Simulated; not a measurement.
A run. Input:

Input:
```yaml
crystal:
  lattice:
    - [3.6013391226, 0.0, 0.0]
    - [0.0, 3.6013391226, 0.0]
    - [0.0, 0.0, 5.2280743819]
  atoms:
    - { symbol: Zr, position: [0.0, 0.0, 0.0] }
    - { symbol: Zr, position: [0.5, 0.5, 0.5] }
    - { symbol: O, position: [0.0, 0.5, 0.1967909398] }
    - { symbol: O, position: [0.0, 0.5, 0.6967909398] }
    - { symbol: O, position: [0.5, 0.0, 0.3032090602] }
    - { symbol: O, position: [0.5, 0.0, 0.8032090602] }
kpoints:
  mp_grid: { grid: [8, 8, 6] }
hamiltonian:
  xc: r2scan
  pseudopotentials: { kind: paw }
scf:
  occupations: { method: gaussian, width: 0.01 }
relax:
  f_tol: 0.002
  max_steps: 60
  cell: { stress_tol: 0.03 }
output: { eigenvalues: true }
```

Output (shortened):

```
Pseudopotential: Zr, paw, valence charge 12
Pseudopotential: O, paw, valence charge 6
Functional definition: r2SCAN
Crystal: 6 atoms, lattice volume = 67.806 Å³
Basis set: ecut = 500 eV, 1739 PW (Γ), exchange–correlation on 108×108×160 points (64 copies of the dense FFT grid, shifted against one another)
Bands: 30, of which v1, the nominal top of the filled ones, is band 24 counted from 1 (23 counted from 0)
Symmetry: 16 space group operations
Space group: P42/nmc (ITA 137), of the structure as read, at distance tolerance 4.1e-5 Å
k-points: 60 of 384
SCF iter   1: F=—  HF=-10676.174662 eV  |F-HF|=—  |Δ(HF+E_count)|=         —  Δρ=1.51e-2  dr2=1.84e-1  dr2_τ=3.81e-1  ethr=1.77e-3  ⟨swp⟩=6.0  Hψ=7540  notcnv=0
preconditioner: auto → Resta (q_TF=auto, 2.576 Å⁻¹)
SCF iter   2: F=—  HF=-10676.296067 eV  |F-HF|=—  |Δ(HF+E_count)|=   1.21e-1  Δρ=6.61e-3  dr2=1.25e-2  dr2_τ=6.71e-3  ethr=3.84e-4  ⟨swp⟩=2.0  Hψ=3451  notcnv=0  defer=120
SCF iter   3: F=—  HF=-10676.295804 eV  |F-HF|=—  |Δ(HF+E_count)|=   2.62e-4  Δρ=2.78e-3  dr2=2.46e-3  dr2_τ=3.51e-4  ethr=2.61e-5  ⟨swp⟩=2.1  Hψ=3338  notcnv=0  defer=120
SCF iter   4: F=—  HF=-10676.295855 eV  |F-HF|=—  |Δ(HF+E_count)|=   5.02e-5  Δρ=3.99e-4  dr2=4.62e-5  dr2_τ=1.11e-5  ethr=5.12e-6  ⟨swp⟩=2.0  Hψ=3214  notcnv=0  defer=120
SCF iter   5: F=—  HF=-10676.295881 eV  |F-HF|=—  |Δ(HF+E_count)|=   2.68e-5  Δρ=9.19e-5  dr2=5.18e-6  dr2_τ=4.42e-7  ethr=9.62e-8  ⟨swp⟩=2.0  Hψ=3090  notcnv=0  defer=120
SCF iter   6: F=—  HF=-10676.295881 eV  |F-HF|=—  |Δ(HF+E_count)|=   2.61e-7  Δρ=2.75e-5  dr2=5.44e-7  dr2_τ=4.08e-8  ethr=1.08e-8  ⟨swp⟩=2.0  Hψ=2640  notcnv=0  defer=120
SCF iter   7: F=-10676.295881 eV  HF=-10676.295881 eV  |F-HF|=1.49e-8  |Δ(HF+E_count)|=   9.39e-8  Δρ=5.62e-6  dr2=2.36e-8  dr2_τ=4.76e-10  ethr=2.08e-10  ⟨swp⟩=9.6  Hψ=7226  notcnv=0
SCF 1 converged in 7 iterations: F = -10676.295881 eV  dr2 = 2.36e-8
relax step   1: F+E_penalty+E_count = -10676.29588106 eV  Δ(F+E_penalty+E_count) = +0.000e0 eV  max|allowed force component| = 7.905e-5 eV/Å  Δτ_max = 0.0000 Å  P = -0.005 GPa  Ω = 67.806 Å³  (7 SCF iters, dr2 threshold 1.00e-7 eV, accepted)
Crystal: 6 atoms, lattice volume = 67.806 Å³
iter 1 solved again at ethr=6.93e-9 eV; its pass at ethr=3.10e-3 eV (dr2=3.33e-6 eV) is discarded
SCF iter   1: F=—  HF=-10676.295881 eV  |F-HF|=—  |Δ(HF+E_count)|=         —  Δρ=5.53e-6  dr2=2.31e-8  dr2_τ=4.53e-10  ethr=6.93e-9  ⟨swp⟩=3.8  Hψ=13241  notcnv=0
preconditioner: auto → Resta (q_TF=auto, 2.576 Å⁻¹)
SCF iter   2: F=—  HF=-10676.295881 eV  |F-HF|=—  |Δ(HF+E_count)|=   1.09e-7  Δρ=1.85e-6  dr2=1.94e-9  dr2_τ=8.71e-10  ethr=4.81e-11  ⟨swp⟩=2.0  Hψ=3208  notcnv=0
SCF iter   3: F=—  HF=-10676.295881 eV  |F-HF|=—  |Δ(HF+E_count)|=  4.46e-10  Δρ=1.03e-6  dr2=9.01e-10  dr2_τ=3.70e-11  ethr=4.04e-12  ⟨swp⟩=1.5  Hψ=2087  notcnv=0
SCF iter   4: F=—  HF=-10676.295881 eV  |F-HF|=—  |Δ(HF+E_count)|=  1.40e-10  Δρ=2.16e-7  dr2=2.81e-11  dr2_τ=2.55e-12  ethr=1.88e-12  ⟨swp⟩=2.6  Hψ=2836  notcnv=0
SCF iter   5: F=-10676.295881 eV  HF=-10676.295881 eV  |F-HF|=3.64e-12  |Δ(HF+E_count)|=  1.82e-12  Δρ=7.69e-8  dr2=2.60e-12  dr2_τ=6.24e-13  ethr=1.00e-12  ⟨swp⟩=6.0  Hψ=7634  notcnv=0
SCF 2 converged in 5 iterations: F = -10676.295881 eV  dr2 = 2.60e-12
relax step   2: F+E_penalty+E_count = -10676.29588107 eV  Δ(F+E_penalty+E_count) = -1.138e-8 eV  max|allowed force component| = 9.533e-5 eV/Å  Δτ_max = 0.0000 Å  P = -0.005 GPa  Ω = 67.806 Å³  stress off target by 9.10e-3 GPa  SCF on the basis re-selected at …
basis re-selected at this cell: Δ(F+E_penalty+E_count) = -1.138e-8 eV, ΔP =  0.000 GPa vs the last step
the relaxation is at rest under the 16 symmetry operations that the run kept from its start: a minimum is not shown …
SCF converged after 5 iterations
Stability not checked: this state was not tested for a lower state beside it, because too few of the mixer's solves of this state at the end of the SCF gave a …
Free energy (F): -10676.295881 eV
Harris-Foulkes:  -10676.295881 eV  (|F-HF|=3.64e-12)
Internal energy: -10676.295881 eV  (E = F + TS)
E sigma→0 (E₀):  -10676.295881 eV
Fermi energy:    13.043598 eV
--- Per-component energies (eV) ---
  E_band       = -186.044392
  E_kinetic    = 1378.133575
  E_local      = -2353.415656  (includes V_loc(G=0)·N_el)
  E_nonlocal   = 339.297957
  E_hartree    = 778.116539
  E_xc         = -610.934831
  E_vxc        = -852.419551  (∫ρ·V_xc dr)
  E_paw        = -6579.201253  (= ΣΔE_a)
  E_vpaw       = -305.697091  (= ΣTr[D̂ρ^β])
  E_aug_tail   = 0.004121  (compensation charges beyond the density's cutoff)
  E_vtau       = 51.819126  (kinetic-family band-sum trace: ∫τ·v_τ [+ j·A + Jᵃ·Aᵃ] dr)
  E_ewald      = -3627.839087
  E_core_change = -0.457247  (= ΣΔE_core)
  E_smearing   =  0.000000  (= −TS)
  E_closure    =  0.000000  (closes the sum)
  Σ components = -10676.295881   (vs F -10676.295881, Δ=0.00e0)
  [band-id]    e_kinetic+e_local+e_nonlocal+2·e_hartree+e_vxc+e_vpaw+e_augmentation_tail+e_vtau = -186.044441   (vs E_band -186.044392, Δ=-4.89e-5)
--- Forces (eV/Å), atoms counted from 1 ---
  atom   1  Zr     0.00000000     0.00000000     0.00000000
  atom   2  Zr     0.00000000     0.00000000     0.00000000
  atom   3  O      0.00000000     0.00000000     0.00009533
  atom   4  O      0.00000000     0.00000000     0.00009533
  atom   5  O      0.00000000     0.00000000    -0.00009533
  atom   6  O      0.00000000     0.00000000    -0.00009533
  max |Σ_I F_I| component: 9.02e-17 eV/Å
--- Stress (GPa, compression-positive) ---
       -0.003135       0.000000       0.000000
        0.000000      -0.003135       0.000000
        0.000000       0.000000      -0.009100
  P = ⅓ Tr σ = -0.0051 GPa (-0.051 kbar)
--- Band table (eV; the first three rows and the last of 60) ---
  k-point 0: bands = ["-38.1438", "-38.0905", "-16.0174", "-15.4386", "-15.4386", "-15.3415", "-15.2935", "-15.2935", "-7.7539", "-6.5652", "-5.9118", "-5.6679", "5.8767", "6.0808", "6.2583", "6.2583", "8.3119", "8.3119", "9.4230", "9.4230", "10.0252", …
  k-point 1: bands = ["-38.1402", "-38.0941", "-15.9776", "-15.4291", "-15.4291", "-15.3936", "-15.3033", "-15.3033", "-7.6366", "-6.5100", "-6.0533", "-5.7266", "6.0894", "6.3357", "6.3357", "6.3379", "7.9990", "7.9990", "9.6320", "9.6834", "9.6834", …
  k-point 2: bands = ["-38.1305", "-38.1038", "-15.8655", "-15.5298", "-15.4029", "-15.4029", "-15.3300", "-15.3300", "-7.3154", "-6.4115", "-6.3549", "-5.8989", "6.5629", "6.5629", "6.7046", "7.0465", "7.4658", "7.4658", "8.6985", "9.2072", "10.0395", …
  k-point 59: bands = ["-38.0819", "-38.0819", "-15.8416", "-15.8416", "-15.8416", "-15.8416", "-15.4642", "-15.4642", "-5.9863", "-5.9863", "-5.9863", "-5.9863", "6.5033", "6.5033", "6.8792", "6.8792", "8.9473", "8.9473", "8.9473", "8.9473", "9.2686", …
--- Relaxed structure (1 steps of the walk, 1 accepted, 1 SCFs on fresh bases) ---
  F+E_penalty+E_count = -10676.29588107 eV   max|allowed force component| = 9.533e-5 eV/Å   (the final SCF, on the basis selected at the relaxed cell)
  cell:  # Å, volume = 67.8063 Å³
    - [3.6013391226, 0.0, 0.0]
    - [0.0, 3.6013391226, 0.0]
    - [0.0, 0.0, 5.2280743819]
  atoms:
    - { symbol: Zr, position: [0.0, 0.0, 0.0] }
    - { symbol: Zr, position: [0.5, 0.5, 0.5] }
    - { symbol: O, position: [0.0, 0.5, 0.19679093979999998] }
    - { symbol: O, position: [0.0, 0.5, 0.6967909398] }
    - { symbol: O, position: [0.5, 0.0, 0.3032090602] }
    - { symbol: O, position: [0.5, 0.0, 0.8032090602] }
```

Cost: very roughly 22 core-seconds on shared cores.

Space group P4_2/nmc. This is a known high-temperature phase of the composition, computed here at zero pressure and temperature. The r²SCAN relaxation kept the symmetry of its start; its stability against distortions is not shown here. The run is not spin-polarised. Spin–orbit coupling is left out wherever it is not named.

Potentials: the later of the program's two PAW sets.

The program is a plane-wave DFT code.
